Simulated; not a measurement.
How far is this Al4Te from the hull?

All numbers below come from DFT PBE, scalar-relativistic, plane waves, PAW. All cells share a 420 eV cutoff and Γ-centred k meshes spaced at most about 0.3 Å⁻¹ (about 0.25 or finer for metals, 2π included). No spin polarisation.

Formation energies are uncorrected and refer to the elements' standard structures at the same level.

These are static total energies at zero pressure. Weakly bound directions are ill-defined at this level, which has no dispersion term (Al2Te3 P2_1/c). These runs have no spin–orbit coupling, which can matter for Te. The reference form of Te is held partly by dispersion forces, which this level lacks.

The competitors are the elements and 5 reference phases of this chemical system (from databases or known types: Al2Te, Al2Te3, Al2Te5, Al7Te10, AlTe), relaxed at the same level; other known phases may be missing.

The candidate was reached from: Hg4Pt type (Im-3m).

```yaml
crystal:
  lattice:
    - [-3.23040, 3.23040, 3.23040]
    - [3.23040, -3.23040, 3.23040]
    - [3.23040, 3.23040, -3.23040]
  atoms:
    - { symbol: Al, position: [0.50000, 0.50000, 0.50000] }
    - { symbol: Al, position: [0.50000, 0.00000, 0.00000] }
    - { symbol: Al, position: [0.00000, 0.00000, 0.50000] }
    - { symbol: Al, position: [0.00000, 0.50000, 0.00000] }
    - { symbol: Te, position: [0.00000, 0.00000, 0.00000] }
```

Question: Into what would it decompose?

Answer: Its formation energy is 0.719 eV/atom. The lowest competing mixture at this composition is this:

```tsv
phase	space group	source	share of atoms	ΔE_f (eV/atom)
Al	-	element	0.6667	0.000
Al2Te3	P2_1/c (No. 14)	Materials Project	0.3333	-0.456
```

The mixture lies at -0.152 eV/atom, and the candidate lies 0.87 eV/atom above it. The candidate matches no cell in the subsets of the Crystallography Open Database and the Materials Project at hand. The margin is far too high for a likely synthesis.
